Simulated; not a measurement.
GaS:
Space group P6₃/mmc (No. 194); a = b = 3.594 Å, c = 16.125 Å, α = β = 90.00°, γ = 120.00°

```json
[
 {"atom": "Ga", "site": "4f", "symmetry": "3m.", "x": "0.3333", "y": "0.6667", "z": "0.1742"},
 {"atom": "S", "site": "4f", "symmetry": "3m.", "x": "0.6667", "y": "0.3333", "z": "0.1081"}
]
```

Relaxed with r²SCAN.

### Question
Which orbitals make up the states near the band edges in plane-wave PAW r²SCAN?

### Answer
Top 1 eV of the valence band: S 3p 67 %, Ga 4p 21 %, Ga 4s 8 %. Bottom 1 eV of the conduction band: Ga 4p 41 %, S 3p 28 %, Ga 4s 15 %, S 3s 7 %, outside the projected shells 9 %. Projections are on Löwdin-orthogonalised atomic valence shells; empty p or d shells of many metals are not among them.

### Question
Tabulate the density of states.

### Answer
States/eV per cell of 8 atoms, in 0.25 eV bins, energy from the valence-band maximum.

```csv
E (eV),total,S 3p,Ga 4p,Ga 4s
-7.85,0.00,0.00,0.00,0.00
-7.60,0.92,0.37,0.06,0.47
-7.35,4.72,1.80,0.21,2.52
-7.10,2.37,0.84,0.15,1.18
-6.85,2.29,0.69,0.30,1.01
-6.60,7.44,2.51,1.54,2.57
-6.35,4.34,2.04,0.65,1.38
-6.10,1.66,0.89,0.19,0.47
-5.85,1.20,0.65,0.13,0.33
-5.60,1.02,0.55,0.10,0.27
-5.35,0.84,0.46,0.07,0.22
-5.10,0.79,0.43,0.06,0.20
-4.85,1.10,0.63,0.19,0.19
-4.60,1.58,0.92,0.35,0.19
-4.35,2.96,1.83,0.70,0.26
-4.10,7.40,4.60,1.96,0.49
-3.85,6.00,3.67,1.74,0.31
-3.60,3.18,2.13,0.73,0.17
-3.35,5.03,3.54,1.22,0.11
-3.10,7.63,5.66,1.58,0.15
-2.85,6.97,5.35,1.30,0.13
-2.60,8.30,6.72,1.22,0.13
-2.35,9.26,7.71,1.11,0.12
-2.10,4.36,3.65,0.55,0.03
-1.85,4.62,3.06,1.21,0.24
-1.60,4.89,3.01,1.41,0.34
-1.35,2.39,1.33,0.76,0.23
-1.10,1.95,1.11,0.58,0.20
-0.85,2.72,1.75,0.62,0.25
-0.60,2.32,1.58,0.46,0.18
-0.35,1.25,0.88,0.24,0.09
-0.10,0.51,0.38,0.09,0.03
0.15,0.00,0.00,0.00,0.00
0.40,0.00,0.00,0.00,0.00
0.65,0.00,0.00,0.00,0.00
0.90,0.00,0.00,0.00,0.00
1.15,0.00,0.00,0.00,0.00
1.40,0.00,0.00,0.00,0.00
1.65,0.00,0.00,0.00,0.00
1.90,0.00,0.00,0.00,0.00
2.15,0.26,0.06,0.13,0.01
2.40,1.72,0.42,0.85,0.13
2.65,4.59,1.31,2.06,0.47
2.90,4.95,1.43,1.91,0.87
3.15,4.52,1.25,1.37,1.24
3.40,4.98,1.42,1.15,1.74
3.65,6.09,1.87,0.89,2.60
3.90,4.40,1.22,0.86,1.78
4.15,0.50,0.08,0.22,0.12
4.40,0.15,0.02,0.09,0.00
4.65,3.65,0.44,2.07,0.16
4.90,7.96,1.15,4.32,0.38
5.15,6.67,0.96,3.62,0.35
5.40,4.96,0.71,2.62,0.28
5.65,11.00,1.95,5.97,0.46
5.90,8.87,1.51,4.76,0.44
6.15,2.48,0.42,1.26,0.16
6.40,1.17,0.22,0.48,0.14
6.65,1.34,0.18,0.75,0.10
6.90,2.40,0.25,1.45,0.12
```

Space group P6_3/mmc. The r²SCAN relaxation kept the symmetry of its start. A crystal of weakly bound layers computed without a dispersion correction: the cell and the soft elastic constants depend strongly on that. Scalar-relativistic: spin–orbit coupling is off unless named, which matters more the heavier the elements.

Potentials: the later of the program's two PAW sets.
